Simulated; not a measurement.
ZrN (rock salt)

```
CELL_PARAMETERS angstrom
      0.00000     2.29309     2.29309
      2.29309     0.00000     2.29309
      2.29309     2.29309     0.00000
ATOMIC_POSITIONS crystal
  N  0.00000 0.00000 0.00000
  Zr 0.50000 0.50000 0.50000
```

Two coordinates are scanned: the volume, and the ratio of the stretch along z (the conventional c axis) to the stretch across it. Atoms keep their fractional coordinates.

Level of theory: r2SCAN (plane waves to 500 eV, PAW, scalar-relativistic). k mesh 17×17×17 (Γ-centred), Fermi-Dirac smearing 0.05 eV. E stands for the smeared free energy. With partly filled bands, the response to shear is sensitive to the k mesh, so small differences along c/a are uncertain. ZrN is run without spin polarisation. ZrN was relaxed with its symmetry unable to fall. ΔE is measured from the relaxed starting cell.

### Question
Estimate the ΔE (meV/atom) for all points of the grid V/V₀ = 0.960, 0.973, 0.987, 1.000, 1.013, 1.027, 1.040 by (c/a)/(c/a)₀ = 0.960, 0.973, 0.987, 1.000, 1.013, 1.027, 1.040.

### Answer
ΔE (meV/atom), with V/V₀ across and (c/a)/(c/a)₀ down:

```
(c/a)/(c/a)₀ \ V/V₀  0.960  0.973  0.987  1.000  1.013  1.027  1.040
-------------------  -----  -----  -----  -----  -----  -----  -----
0.960                   39     28     22     19     20     24     31
0.973                   26     16     10      8      9     14     22
0.987                   19     10      4      2      4      9     16
1.000                   17      7      2      0      2      7     15
1.013                   19      9      4      2      3      8     16
1.027                   25     15      9      7      9     13     21
1.040                   36     25     19     16     17     21     28
```

(A scan under strain: stresses follow from slopes of the energy per volume, elastic moduli from its curvatures.)
